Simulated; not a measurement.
BaO:
```
CELL_PARAMETERS angstrom
      0.00000     2.77200     2.77200
      2.77200     0.00000     2.77200
      2.77200     2.77200     0.00000
ATOMIC_POSITIONS crystal
  Ba 0.00000 0.00000 0.00000
  O  0.50000 0.50000 0.50000
```

Relaxed with r²SCAN. Special points in fractions of this cell's reciprocal vectors: Γ (0.000, 0.000, 0.000); X (0.500, 0.000, 0.500); U (0.625, 0.250, 0.625); K (0.375, 0.375, 0.750); L (0.500, 0.500, 0.500); W (0.500, 0.250, 0.750).

List the band energies nearest the valence-band maximum at these points for r²SCAN (plane waves, PAW).

In eV from the valence-band maximum; about four levels below and three above (degenerate sets whole), none deeper than 8.9 eV; points with the same levels are listed once.

```
k              below                above
-  -----------------  -------------------
Γ  -0.47 -0.47 -0.47  4.18 5.18 5.18 5.18
X   -0.23 -0.23 0.00       2.38 6.61 9.00
U  -0.94 -0.78 -0.15       3.77 6.82 7.62
L  -1.94 -1.48 -1.48       5.35 7.70 7.70
W  -1.35 -0.22 -0.22       4.92 4.92 7.47
```

Space group Fm-3m (rock salt). The cell was relaxed with r²SCAN under the symmetry of its start; phonons on a q-mesh show no instability. Spin–orbit coupling is left out wherever it is not named.

Potentials: the later of the program's two PAW sets.
